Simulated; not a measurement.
An input:

Input:
```yaml
crystal:
  lattice:
    - [2.6948663424, -6.3725498948, 0.0]
    - [2.6948663424, 6.3725498948, 0.0]
    - [0.0, 0.0, 4.8599993584]
  atoms:
    - { symbol: Ba, position: [0.8680385276, 0.1319614724, 0.25] }
    - { symbol: Ba, position: [0.1319614724, 0.8680385276, 0.75] }
    - { symbol: Pb, position: [0.5780167488, 0.4219832512, 0.25] }
    - { symbol: Pb, position: [0.4219832512, 0.5780167488, 0.75] }
kpoints:
  mp_grid: { grid: [8, 8, 9] }
  band_path:
    path:
      - [[0.0, 0.0, 0.0], [-0.5, 0.5, 0.0], [-0.2947082819, 0.7052917181, 0.0]]  # Γ-Y-C_0
      - [[0.2947082819, 0.2947082819, 0.0], [0.0, 0.0, 0.0], [0.0, 0.0, 0.5], [0.2947082819, 0.2947082819, 0.5]]  # Σ_0-Γ-Z-A_0
      - [[-0.2947082819, 0.7052917181, 0.5], [-0.5, 0.5, 0.5], [-0.5, 0.5, 0.0]]  # E_0-T-Y
      - [[0.0, 0.0, 0.0], [0.0, 0.5, 0.0], [0.0, 0.5, 0.5], [0.0, 0.0, 0.5], [-0.5, 0.5, 0.5]]  # Γ-S-R-Z-T
    npoints: 10
hamiltonian:
  xc: r2scan
  pseudopotentials: { kind: paw }
scf:
  n_extra_bands: 8
  convergence: { dr2_threshold: 0.0000000001 }
  occupations: { method: gaussian, width: 0.1 }
checkpoint: { write: metal.run }
output:
  forces: true
  stress: true
  eigenvalues: true
  cutoff_correction: 700 eV
  dos:
    e_range: [-15.0, 12.0]
    de: 0.05
    nscf_kmesh: { grid: [13, 13, 13] }
    projected: { site_lists: { cell: [Ba, Pb] } }
```

### Question
How many symmetry operations and irreducible k-points will the run report?

### Answer
8 operations, 105 of 576 k-points.

### Question
With a cutoff of 500 eV, how many plane waves at Γ?

### Answer
4263.

It took very roughly 5 core-minutes on shared server cores.

Space group Cmcm. The workflow started from a Materials Project entry (that database holds measured and hypothetical structures alike); the Crystallography Open Database copy checked does not list it. Whether it is the stable phase at ambient conditions was not checked. The cell was relaxed with r²SCAN under the symmetry of its start; whether a distortion lowers the energy is not shown. Spin–orbit coupling is left out wherever it is not named.

Potentials: the later of the program's two PAW sets.

The program is a plane-wave DFT code.
